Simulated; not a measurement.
GdIn:
```
CELL_PARAMETERS angstrom
      3.71902     0.00000     0.00000
      0.00000     3.71902     0.00000
      0.00000     0.00000     7.84923
ATOMIC_POSITIONS crystal
  Gd 0.00000 0.00000 0.00000
  In 0.50000 0.50000 0.25000
  Gd 0.00000 0.00000 0.50000
  In 0.50000 0.50000 0.75000
```
Starting moments (μB, in the order of the atoms Gd In Gd In): 7.7 0.0 -7.7 0.0.

Relaxed with r²SCAN.

Task: Map the electron localisation function on the plane through (0.000, 0.000, 0.000) spanned by u = [0, 0, 1] and v = [1, 1, 0] in lattice vectors, from r²SCAN (plane waves, PAW).

Result: x is the fraction of u, y of v (the angle between them is 90°; rows are the nearest grid lines); atoms in the plane: Gd at (0.00, 0.00), In at (0.25, 0.50), Gd at (0.50, 0.00), In at (0.75, 0.50).
```
|.-%@@*:...:. .=%@@*..*@@%=. .:...:*@@%-.|
|-*@@@*:..::...=#@@%==%@@#=...::..:*@@@*-|
|%@@@%=. .::...:*@@@@@@@@*:...::. .=%@@@%|
|@@@%*:..:--:. .=#@@@@@@#=. .:--:..:*%@@@|
|*+=:...:====-:...-++++-...:-====:...:=+*|
|:.....-======-:....::....:-======-.....:|
|....:-=------=-:........:-=------=-:....|
|..:-==--:::::--=-::..::-=--:::::--==-:..|
|--===----------====--====----------===--|
|++++-:--:..::-:-=++++++=-:-::..:--:-++++|
|**+=-:-:    .:-:=++**++=:-:.    :-:-=+**|
|**+=:::.     :-:-+****+-:-:     .:::=+**|
|**+=:::.     :-:-+****+-:-:     .:::=+**|
|**+=-:-:    .:-:=++**++=:-:.    :-:-=+**|
|++++-:--:..::-:-=++++++=-:-::..:--:-++++|
|--===----------====--====----------===--|
|..:-==--:::::--=-::..::-=--:::::--==-:..|
|....:-=------=-:........:-=------=-:....|
|:.....-======-:....::....:-======-.....:|
|*+=:...:====-:...-++++-...:-====:...:=+*|
|@@@%*:..:--:. .=#@@@@@@#=. .:--:..:*%@@@|
|%@@@%=. .::...:*@@@@@@@@*:...::. .=%@@@%|
|-*@@@*:..::...=#@@%==%@@#=...::..:*@@@*-|
|.-%@@*:...:. .=%@@*..*@@%=. .:...:*@@%-.|
```
Scale: ten equal steps from 0.001 (start of ' ') to 0.846 (end of '@'), in the order ' .:-=+*#%@'; x runs from 0.000 to 1.00, y from 0.000 (bottom) to 1.00 (top).

The density is the valence pseudo-density with augmentation charge, so density and ELF within about 1 Å of a nucleus are not all-electron values.

Space group P4/mmm (tetragonal B2). The start was cubic B2 (Pm-3m, a = 3.79 Å); the cell became tetragonal when relaxed with this antiferromagnetic order. The workflow started from an entry of the Crystallography Open Database (COD), which files this formula under 2 space groups. Its standing as an ambient phase is unchecked. The cell was relaxed with r²SCAN under the symmetry of its start, as lowered by the spin order; its stability against distortions is not shown here. The final state is antiferromagnetic, chosen from 4 collinear starts compared on coarse meshes (ties went to the first, and starts can fall back to one state), not a proven ground state. Caveat: open 4f shells can settle in a state that is not the lowest. Other orbital occupations within this spin state were not tried. No Hubbard U is applied. Scalar-relativistic: spin–orbit coupling is off unless named, which matters more the heavier the elements.

Potentials: the later of the program's two PAW sets.
